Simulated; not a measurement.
A starting guess for Si:

```yaml
crystal:
  lattice:
    - [4.90930, 0.00000, 0.00000]
    - [0.00000, 4.90930, 0.00000]
    - [0.00000, 0.00000, 4.90930]
  atoms:
    - { symbol: Si, position: [0.25000, 0.00000, 0.50000] }
    - { symbol: Si, position: [0.75000, 0.00000, 0.50000] }
    - { symbol: Si, position: [0.00000, 0.50000, 0.25000] }
    - { symbol: Si, position: [0.00000, 0.50000, 0.75000] }
    - { symbol: Si, position: [0.50000, 0.25000, 0.00000] }
    - { symbol: Si, position: [0.50000, 0.75000, 0.00000] }
    - { symbol: Si, position: [0.00000, 0.00000, 0.00000] }
    - { symbol: Si, position: [0.50000, 0.50000, 0.50000] }
```

Q: What pressure does r²SCAN in a plane-wave PAW code find here?

A: -3.0 GPa.

Q: Cell and atoms are relaxed under the start's symmetry. What changes?

A: The volume shrinks by 4.0 % and the energy changes by -6 meV/atom; space group Pm-3n. Structure at the end of this first relaxation, on a coarse k-mesh:
```yaml
crystal:
  lattice:
    - [4.84257, 0.00000, 0.00000]
    - [0.00000, 4.84257, 0.00000]
    - [0.00000, 0.00000, 4.84257]
  atoms:
    - { symbol: Si, position: [0.25000, 0.00000, 0.50000] }
    - { symbol: Si, position: [0.75000, 0.00000, 0.50000] }
    - { symbol: Si, position: [0.00000, 0.50000, 0.25000] }
    - { symbol: Si, position: [0.00000, 0.50000, 0.75000] }
    - { symbol: Si, position: [0.50000, 0.25000, 0.00000] }
    - { symbol: Si, position: [0.50000, 0.75000, 0.00000] }
    - { symbol: Si, position: [0.00000, 0.00000, 0.00000] }
    - { symbol: Si, position: [0.50000, 0.50000, 0.50000] }
```

A made-up cell: these elements were put on the sites of a structure type; the Crystallography Open Database copy checked does not list it. It is not the phase usual at ambient conditions (space group No. 227). The r²SCAN relaxation kept the symmetry of its start; whether a distortion lowers the energy is not shown.

Potentials: the earlier of the program's two PAW sets. The files were generated under PBE; for other functionals the program regenerates the frozen cores, and for LDA and PBEsol the local potential too.
